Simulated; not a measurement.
**Bi2S3: field gradients at two levels of theory**

Cell: a structure deposited in the COD, ions relaxed with PBE at fixed cell.

Space group Pnma (No. 62); a = 11.2690, b = 3.9717, c = 11.1290 Å.

| site | Wyckoff | site symmetry | x | y | z |
| --- | --- | --- | --- | --- | --- |
| Bi1 | 4c | .m. | 0.0103 | 0.2500 | 0.6751 |
| Bi5 | 4c | .m. | 0.3368 | 0.2500 | 0.4680 |
| S9 | 4c | .m. | 0.0500 | 0.2500 | 0.1293 |
| S13 | 4c | .m. | 0.3774 | 0.2500 | 0.0564 |
| S17 | 4c | .m. | 0.2165 | 0.2500 | 0.8064 |

One atom of each set is listed.

First run. Computed with an electronic-structure code: DFT, PBE, plane waves and PAW, scalar-relativistic, 420 eV cutoff, Γ-centred 3×7×3 k-points, Fermi–Dirac smearing 0.02 eV.

| site | V_zz (10²¹ V/m²) | η |
| --- | --- | --- |
| Bi1 | 6.29 | 0.89 |
| Bi5 | -17.78 | 0.10 |
| S9 | -3.93 | 0.97 |
| S13 | -8.43 | 0.10 |
| S17 | -2.37 | 0.21 |

Second run. The same atoms and settings, except that the functional is r2SCAN and the cutoff is 500 eV.

Problem. What does the second run give?

Solution. 

| site | V_zz | η | change of V_zz |
| --- | --- | --- | --- |
| Bi1 | 7.43 | 0.86 | +1.14 |
| Bi5 | -20.3 | 0.09 | -2.54 |
| S9 | 4.20 | 0.92 | – |
| S13 | -8.51 | 0.12 | -0.08 |
| S17 | -2.53 | 0.06 | -0.16 |

The largest change of V_zz along a kept axis is on Bi5, from -17.78 to -20.3. In per cent, |V_zz| changes by +14 to +18 on Bi, +1 to +7 on S (all sites that start above 0.5, bar those whose gradient vanishes or changes sign or whose main axis turns by over 40°). On S9 the largest principal value lies along another axis in the second run, so the two V_zz can't be compared directly.

Spin–orbit coupling is left out, which by the program's warning shifts gradients at and beside heavy atoms such as Bi by some per cent, and by up to a factor of two.

Of two timed runs behind this (inputs of 20 atoms), the shorter needed 2 min of wall time and the longer 3.2 min, on 2 threads of Intel Xeon at 2.5 GHz (Skylake/Cascade Lake). Launch command: `dft run input.yaml --threads 2 --pin off --max-ram 5120MiB --backend cpu --events-out ev --progress --plain --runs-dir out`. The hosts were shared, and the program was a development build.
